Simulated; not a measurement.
Input:

KF$_{2}$:
```xyz
6
Lattice="4.9810 0.0000 0.0000 0.0000 4.9810 0.0000 0.0000 0.0000 4.9344" Properties=species:S:1:pos:R:3 pbc="T T T"
K      2.4905     2.4905     0.0000
K      0.0000     0.0000     2.4672
F      4.2972     4.2972     0.0000
F      0.6838     0.6838     0.0000
F      3.1743     1.8067     2.4672
F      1.8067     3.1743     2.4672
```
The run is spin-polarised, in the one order tried: ferromagnetic.

This is the PBEsol-relaxed structure.

Q: All from DFT-PBEsol with PAW potentials, unless another level is named. Estimate the electronic dielectric constant ε∞ (DFPT).

A: 2.14 (xx = yy), 1.76 (zz).

Q: Predict the Born charges (a third of the trace).

A: K +1.15, F -0.58 e.

Q: Next, the Bader charges?

A: K +0.90, F -0.45 e.

Space group P4_2/mnm. The workflow started from a Materials Project entry (that database holds measured and hypothetical structures alike); the Crystallography Open Database copy checked does not list it. Whether it is the stable phase at ambient conditions was not checked. The PBEsol relaxation kept the symmetry of its start; whether a distortion lowers the energy is not shown. Magnetic state: ferromagnetic, the only order run, not a proven ground state. No Hubbard U is applied.

Potentials: the later of the program's two PAW sets.
